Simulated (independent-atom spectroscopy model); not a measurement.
Calculated thin-foil intensities (RBEB ionisation, xraylib yields and rates) for an ideal detector. Only a fixed set of main lines is modelled (Kα, Kβ; from Sc Lℓ, Lη, Lα, Lβ1-4,6,15, Lγ1-3; from Gd Mα and Mβ, which are rough), and Siegbahn partners within 80 eV are merged at their weighted mean. Lines under 0.5 % are left out. Conditions: 100 keV beam, spectrum up to 10 keV.

Q: Every element of the compound shows at least one peak. Which elements are present, and in what ratio?

| energy (keV) | relative intensity |
| --- | --- |
| 1.487 | 95.5 |
| 1.554 | 1.3 |
| 1.740 | 100.0 |
| 1.836 | 2.8 |
| 5.177 | 2.1 |
| 5.817 | 0.60 |
| 5.843 | 50.4 |
| 6.438 | 3.3 |
| 6.457 | 22.2 |
| 6.571 | 4.8 |
| 6.844 | 8.4 |
| 7.484 | 3.8 |
| 7.784 | 1.9 |

In this model the signal per atom, relative to the largest, is 0.947 for the peak at 1.487, 0.991 for the peak at 1.740, 1.00 for the peak at 5.843.

A: EuAl₂Si₂. Assignments: 1.487 Al Kα1,2, 1.554 Al Kβ1,3, 1.740 Si Kα1,2, 1.836 Si Kβ1,3, 5.177 Eu Lℓ, 5.817 Eu Lη, 5.843 Eu Lα1,2, 6.438 Eu Lβ4, 6.457 Eu Lβ1, 6.571 Eu Lβ3, 6.844 Eu Lβ2,15, 7.484 Eu Lγ1, 7.784 Eu Lγ2,3. Intensity over signal per atom gives Al 95.5/0.947 ≈ 100, Si 100.0/0.991 ≈ 100, Eu 50.4/1.00 ≈ 50, in the ratio 2 : 2 : 1.
